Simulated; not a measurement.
Data sheet: MoN (DFT)

MoN:
```yaml
crystal:
  lattice:
    - [0.00000, 2.14599, 2.14599]
    - [2.14599, 0.00000, 2.14599]
    - [2.14599, 2.14599, 0.00000]
  atoms:
    - { symbol: Mo, position: [0.00000, 0.00000, 0.00000] }
    - { symbol: N, position: [0.50000, 0.50000, 0.50000] }
```

Space group Fm-3m (No. 225), rock salt; conventional cell a = b = c = 4.292 Å, α = β = γ = 90.00°.

Method: plane-wave PAW PBEsol. Structure relaxed to zero pressure with the same functional. Other levels are named where they apply.

### Cell and energy

* **Volume per atom**: 9.88 Å³
* **Density**: 9.24 g/cm³
* **Formation energy from the elements (no fitted shifts)**: -0.20 eV/atom

### Electronic structure

- Electronic character = metallic (no gap)
- Density of states at the Fermi level = 0.84 states/eV per atom (mean over ±0.08 eV)
- Gap with spin–orbit coupling = none (metallic)

### Mechanics

Bulk modulus (Birch–Murnaghan fit): 359 GPa
Pressure derivative B′: 4.5
Elastic constants (relaxed ions, GPa): C11 = 648, C12 = 215, C44 = -39.8
Mechanical stability: unstable (C has a negative eigenvalue)

### Phonons

- Highest zone-centre frequency: 192 cm⁻¹
- Zone-centre stability: no imaginary mode at Γ

The workflow started from a Materials Project entry (that database holds measured and hypothetical structures alike); the Crystallography Open Database copy checked does not list it. COD files the formula under space group No. 186, so this cell is another polymorph or a model. Whether it is the stable phase at ambient conditions was not checked. The PBEsol relaxation kept the symmetry of its start. No spin polarisation was allowed. With an odd number of electrons in the cell and no spin polarisation, the count alone makes it a metal. As this level gives no gap, shear constants depend on the k-mesh and smearing (Fermi–Dirac, 0.1 eV here). As this level gives no gap, phonon frequencies hold no LO–TO term and depend on the k-mesh and smearing (Fermi–Dirac, 0.1 eV here). On the denser mesh and wider smearing of the elastic run this cell carries a stress of 0.5 GPa. The references are the lowest solids computed at this level, not always the standard phases (solids in place of the gases). Scalar-relativistic: spin–orbit coupling is off unless named, which matters more the heavier the elements.

Potentials: the earlier of the program's two PAW sets. The files were generated under PBE; for other functionals the program regenerates the frozen cores, and for LDA and PBEsol the local potential too.
